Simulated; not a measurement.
Settings compared: SiMo₃

Input:

```yaml
crystal:
  lattice:
    - [4.800339, 0.0, 0.0]
    - [0.0, 4.800339, 0.0]
    - [0.0, 0.0, 4.800339]
  atoms:
    - { symbol: Mo, position: [0.25, 0.0, 0.5] }
    - { symbol: Mo, position: [0.5, 0.75, 0.0] }
    - { symbol: Mo, position: [0.75, 0.0, 0.5] }
    - { symbol: Mo, position: [0.5, 0.25, 0.0] }
    - { symbol: Mo, position: [0.0, 0.5, 0.75] }
    - { symbol: Mo, position: [0.0, 0.5, 0.25] }
    - { symbol: Si, position: [0.0, 0.0, 0.0] }
    - { symbol: Si, position: [0.5, 0.5, 0.5] }
  symmetry: { tolerance: 0.0003 }
kpoints:
  mp_grid: { grid: [4, 4, 4], shift: [0, 0, 0] }
magnetization:
  spin_polarized: false
scf:
  occupations: { method: fermi_dirac, width: 0.0611 }
hamiltonian:
  pseudopotentials: { kind: paw }
  xc: r2scan
basis:
  ecutwfc: 500
output:
  forces: true
  stress: true
  eigenvalues: true
relax:
  max_steps: 40
  cell: {}
```

Run with:

```bash
dft run input.yaml --threads 1 --pin off --max-ram 2560MiB --backend cpu --events-out ev --progress --plain --runs-dir out
```

Origin of the cell: a known structure type with other elements, at an estimated volume, so it need not be a known compound.

Output of this run (shortened):

```
Pseudopotentials: kind: paw
Pseudopotential: Mo, paw, valence charge 14, recommended cutoff 500 eV (meta_gga), Mo.paw
Pseudopotential: Si, paw, valence charge 4, recommended cutoff 500 eV (meta_gga), Si.paw
Functional definition: r2SCAN
  exchange = r2scan_x(k0 = k0, k1 = k1, a1 = a1)
  correlation = r2scan_c
Crystal: 8 atoms, lattice volume = 110.615 Å³
Basis set: ecut = 500 eV, 2801 PW (Γ), exchange–correlation on 144×144×144 points (64 copies of the dense FFT grid, shifted against one another)
Bands: 56, of which v1, the nominal top of the filled ones, is band 46 counted from 1 (45 counted from 0)
Symmetry: 48 space group operations
Space group: Pm-3n (ITA 223), of the structure as read, at distance tolerance 1.4e-3 Å
[… 7 lines left out …]
Initial density: superposition of atomic densities (neutral atoms: chi_scale 0, normalization atom), corrected by the library's trained network
Functional: x = r2scan, c = r2scan; τ floored in thin density (d = 2e-4 eV/Å³)
SCF iter   1: F=—  HF=-31085.908370 eV  Δρ=1.08e-2  dr2=7.67e-2  dr2_τ=1.42e-1  defer=3
SCF iter   2: F=—  HF=-31085.955340 eV  Δρ=6.08e-3  dr2=2.26e-2  dr2_τ=7.95e-4  defer=12
SCF iter   3: F=—  HF=-31085.954831 eV  Δρ=7.85e-4  dr2=4.96e-4  dr2_τ=2.06e-5  defer=12
SCF iter   4: F=—  HF=-31085.954878 eV  Δρ=1.83e-4  dr2=3.20e-5  dr2_τ=1.27e-6  defer=12
SCF iter   5: F=—  HF=-31085.954880 eV  Δρ=2.65e-5  dr2=5.76e-7  dr2_τ=5.38e-8  defer=12
SCF iter   6: F=-31085.954880 eV  HF=-31085.954880 eV  Δρ=5.07e-6  dr2=1.63e-8  dr2_τ=6.60e-9
relax step   1: F+E_penalty+E_count = -31085.954880 eV  Δ(F+E_penalty+E_count) = +0.000e0 eV  max|allowed force component| = 7.517e-18 eV/Å  Δτ_max = 0.0000 Å  P = +16.656 GPa  Ω = 110.615 Å³ […]
relax step   2: F+E_penalty+E_count = -31085.980555 eV  Δ(F+E_penalty+E_count) = -2.568e-2 eV  max|allowed force component| = 1.793e-17 eV/Å  Δτ_max = 0.0000 Å  P = -13.052 GPa  Ω = 123.642 Å³ […]
relax step   3: F+E_penalty+E_count = -31086.265373 eV  Δ(F+E_penalty+E_count) = -2.848e-1 eV  max|allowed force component| = 3.173e-17 eV/Å  Δτ_max = 0.0000 Å  P = -1.293 GPa  Ω = 117.560 Å³ […]
relax step   4: F+E_penalty+E_count = -31086.267934 eV  Δ(F+E_penalty+E_count) = -2.562e-3 eV  max|allowed force component| = 3.076e-17 eV/Å  Δτ_max = 0.0000 Å  P = -0.015 GPa  Ω = 116.990 Å³ […]
relax step   5: F+E_penalty+E_count = -31086.270729 eV  Δ(F+E_penalty+E_count) = -2.795e-3 eV  max|allowed force component| = 3.959e-17 eV/Å  Δτ_max = 0.0000 Å  P = -0.006 GPa  Ω = 116.990 Å³  stress off target by 6.46e-3 GPa […]
SCF 5 converged in 5 iterations: F = -31086.270729 eV  dr2 = 6.68e-11
basis re-selected at this cell: Δ(F+E_penalty+E_count) = -2.795e-3 eV, ΔP = +0.009 GPa vs the last step (what re-selecting the basis moved, of the pressure what is left beyond the Pulay corre […]
SCF converged after 5 iterations
Free energy (F): -31086.270729 eV
Harris-Foulkes:  -31086.270729 eV  (|F-HF|=2.18e-11)
Internal energy: -31086.216755 eV  (E = F + TS)
E sigma→0 (E₀):  -31086.243742 eV
Entropy (-TS):   -0.053974 eV (-6.747 meV/atom)
Fermi energy:    19.654676 eV
--- Per-component energies (eV) ---
  E_band       = -424.511962
  E_kinetic    = 2739.149190
  E_local      = -5505.420934  (includes V_loc(G=0)·N_el)
  E_nonlocal   = 903.917259
  E_hartree    = 1926.684296
  E_xc         = -1180.350570
  E_vxc        = -1647.179221  (∫ρ·V_xc dr)
  E_paw        = -20344.282519  (= ΣΔE_a)
  E_vpaw       = -874.899535  (= ΣTr[D̂ρ^β])
  E_aug_tail   = -0.000000  (compensation charges beyond the density's cutoff)
  E_vtau       = 106.552479  (kinetic-family band-sum trace: ∫τ·v_τ [+ j·A + Jᵃ·Aᵃ] dr)
  E_ewald      = -9624.433389
  E_core_change = -1.480088  (= ΣΔE_core)
  E_smearing   = -0.053974  (= −TS)
  Σ components = -31086.270729   (vs F -31086.270729, Δ=0.00e0)
--- Forces (eV/Å), atoms counted from 1 ---
  atom   1  Mo     0.000000     0.000000     0.000000
  atom   2  Mo    -0.000000    -0.000000    -0.000000
  atom   3  Mo    -0.000000    -0.000000    -0.000000
  atom   4  Mo     0.000000     0.000000     0.000000
  atom   5  Mo     0.000000     0.000000     0.000000
  atom   6  Mo    -0.000000    -0.000000     0.000000
  atom   7  Si     0.000000     0.000000     0.000000
  atom   8  Si    -0.000000     0.000000    -0.000000
  max |Σ_I F_I| component: 9.40e-18 eV/Å
--- Stress (GPa, compression-positive) ---
       -0.006463       0.000000      -0.000000
        0.000000      -0.006463       0.000000
       -0.000000       0.000000      -0.006463
  P = ⅓ Tr σ = -0.0065 GPa (-0.065 kbar)
--- Relaxed structure (4 steps of the walk, 4 accepted, 1 SCFs on fresh bases) ---
  F+E_penalty+E_count = -31086.270729 eV   max|allowed force component| = 3.959e-17 eV/Å   (the final SCF, on the basis selected at the relaxed cell)
  cell:  # Å, volume = 116.9896 Å³
    - [4.890828, 0.0, 0.0]
    - [0.0, 4.890828, 0.0]
    - [0.0, 0.0, 4.890828]
  atoms:
    - { symbol: Mo, position: [0.25, 0.0, 0.5] }
    - { symbol: Mo, position: [0.5, 0.750000, 0.0] }
    - { symbol: Mo, position: [0.750000, 0.0, 0.5] }
    - { symbol: Mo, position: [0.5, 0.25, 0.0] }
    - { symbol: Mo, position: [0.0, 0.5, 0.750000] }
    - { symbol: Mo, position: [0.0, 0.5, 0.25] }
    - { symbol: Si, position: [0.0, 0.0, 0.0] }
    - { symbol: Si, position: [0.5, 0.5, 0.5] }
```

The same input was run again with these changes:

1. `hamiltonian.hubbard` default → { sites: [{ species: Mo, l: d, u_eff: 8.0 }], double_counting: fll }; `scf.mixing.algorithm` default → anderson; `scf.mixing.beta` default → 0.05; `scf.convergence.dr2_threshold` default → 1.0e-06
2. `scf.occupations.method` fermi_dirac → methfessel_paxton; `scf.occupations.width` 0.0611 → 0.025; `hamiltonian.pseudopotentials` { kind: paw } → { kind: paw, source: jth }; `kpoints.mp_grid.grid` [4, 4, 4] → [6, 6, 6]
3. `basis.xc_grid` default → 1; `hamiltonian.xc` r2scan → lda; `scf.mixing.preconditioner` default → none
4. `scf.n_extra_bands` default → 16; `scf.occupations.width` 0.0611 → 0.001

| run | end | SCF iterations | volume (Å³/atom) | max force component (eV/Å) | moment (μB) | ΔE(σ→0) (meV/atom) |
| --- | --- | --- | --- | --- | --- | --- |
| base | converged | 26 | 14.62 | 0.000 | – | 0 |
| 1 | converged | 101 | 14.84 | 0.000 | – | – |
| 2 | converged | 38 | 14.63 | 0.000 | – | – |
| 3 | converged | 23 | 14.17 | 0.000 | – | – |
| 4 | converged | 26 | 14.63 | 0.000 | – | 0.30 |

Energies are compared only where functional, datasets, charge and starting cell are the same.

Caveats of the base run: no moments, though an odd count or open d shells may carry them; the k mesh is coarse if the cell is a metal; the relaxation held the start's symmetry, so the end may be a saddle point.

Run 1: the SCF threshold is loose for forces.
Run 2: the cutoff lies below the datasets' advice.

Time of the base run: 30 s on 1 thread of Intel(R) Xeon(R) Platinum 8488C (Sapphire Rapids), on a shared host, peak memory 0.74 GiB, from the program's own first density.
